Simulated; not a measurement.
Ag:
```yaml
crystal:
  lattice:
    - [2.85217, 0.00000, 0.00000]
    - [-1.42608, 2.47005, 0.00000]
    - [0.00000, 0.00000, 31.00000]
  atoms:
    - { symbol: Ag, position: [0.33333, 0.66667, 0.46011] }
    - { symbol: Ag, position: [0.66667, 0.33333, 0.53989] }
```
Free-standing layer in the xy plane with vacuum along z and no interaction between images.

Relaxed with PBE.

### Question
Decompose the optical modes at Γ and say which are infrared and Raman allowed.

### Answer
Point group -3m: A1g + Eg. Infrared: none. Raman: A1g, Eg.

### Question
Assign frequencies (DFPT, DFT-PBE with PAW potentials).

### Answer
Eg 41, A1g 101 cm⁻¹.

Space group P-3m1 (buckled honeycomb). The layer was typed in or built on a layer type; whether it exists free-standing was not checked. The PBE relaxation kept the symmetry of its start; whether a distortion lowers the energy is not shown. No spin polarisation was allowed. As this level gives no gap, phonon frequencies hold no LO–TO term and depend on the k-mesh and smearing (Fermi–Dirac, 0.1 eV here).

Potentials: the later of the program's two PAW sets.
